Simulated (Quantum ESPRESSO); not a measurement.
pw.x input (Quantum ESPRESSO 7.5; PBEsol, PseudoDojo standard norm-conserving files, fully relativistic):

```
&CONTROL
  calculation = 'scf'
  pseudo_dir = './pseudo'
  outdir = './out'
  tprnfor = .true.
  tstress = .true.
/
&SYSTEM
  ibrav = 0
  nat = 4
  ntyp = 3
  ecutwfc = 70.0
  ecutrho = 280.0
  occupations = 'smearing'
  smearing = 'fd'
  degauss = 0.002
  nbnd = 36
  noncolin = .true.
  lspinorb = .true.
/
&ELECTRONS
  conv_thr = 4e-10
/
ATOMIC_SPECIES
Cl 35.4500 Cl.upf
I 126.9045 I.upf
Cs 132.9055 Cs.upf
CELL_PARAMETERS angstrom
  3.105687130092   1.793069300578   4.101974863000
 -3.105687130092   1.793069300578   4.101974863000
 -0.000000000000  -3.586138601155   4.101974863000
ATOMIC_POSITIONS crystal
Cl   0.706319174000   0.706319174000   0.706319174000
Cl   0.293680826000   0.293680826000   0.293680826000
I   0.500000000000   0.500000000000   0.500000000000
Cs  -0.000000000000   0.000000000000   0.000000000000
K_POINTS automatic
6 6 6 0 0 0
```

End of the output:

```

[...]
     the Fermi energy is     4.4744 ev
!    total energy              =    -138.46206339 Ry
     estimated scf accuracy    <          8.7E-11 Ry
     smearing contrib. (-TS)   =       0.00000000 Ry
     internal energy E=F+TS    =    -138.46206339 Ry
     The total energy is F=E-TS. E is the sum of the following terms:
     one-electron contribution =     -14.56215632 Ry
     hartree contribution      =      19.44529808 Ry
     xc contribution           =     -39.40893337 Ry
     ewald contribution        =    -103.93627177 Ry
     convergence has been achieved in   9 iterations
     Forces acting on atoms (cartesian axes, Ry/au):
     atom    1 type  1   force =     0.00000000    0.00000000    0.00301371
     atom    2 type  1   force =     0.00000000    0.00000000   -0.00301371
     atom    3 type  2   force =     0.00000000   -0.00000000    0.00000000
     atom    4 type  3   force =    -0.00000000   -0.00000000    0.00000000
     Total force =     0.004262     Total SCF correction =     0.000014
     Computing stress (Cartesian axis) and pressure
          total   stress  (Ry/bohr**3)                   (kbar)     P=        1.38
  -0.00000048  -0.00000000  -0.00000000           -0.07       -0.00       -0.00
   0.00000000  -0.00000048   0.00000000            0.00       -0.07        0.00
   0.00000000   0.00000000   0.00002919            0.00        0.00        4.29
```
In a gapped system the printed Fermi energy is only some level inside the gap.

Geometry relaxed with PBEsol.
